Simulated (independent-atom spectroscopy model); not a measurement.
**Electron backscattering and penetration of La₂VZnO₆**

Material: La₂VZnO₆, density 6.556 g/cm³ (from a DFT-relaxed cell). Monte Carlo simulation with 6000 electron tracks, free-atom Dirac elastic cross sections and the Joy-Luo stopping power; no straggling, secondaries or channelling.

Input settings:

```yaml
task: "sem"
elements: ["La", "V", "Zn", "O"]
counts: [2, 1, 1, 6]
density: 6.556   # g/cm^3
beam_energy: [5, 10, 30]   # keV
tilt: 0   # deg
```

Beam tilt 0° from the normal.

```tsv
beam (keV)	backscatter coefficient	mean exit energy / beam energy	depth holding 99 % of tracks (nm)	median deposition depth (nm)	radius holding 90 % of exits (nm)
5	0.32	0.70	160	48	81
10	0.31	0.71	460	140	250
30	0.34	0.72	2700	840	1500
```

Run: 1.8 s of CPU time on 1 thread of Intel(R) Xeon(R) Processor @ 2.60GHz (shared host), peak memory 0.87 GiB.
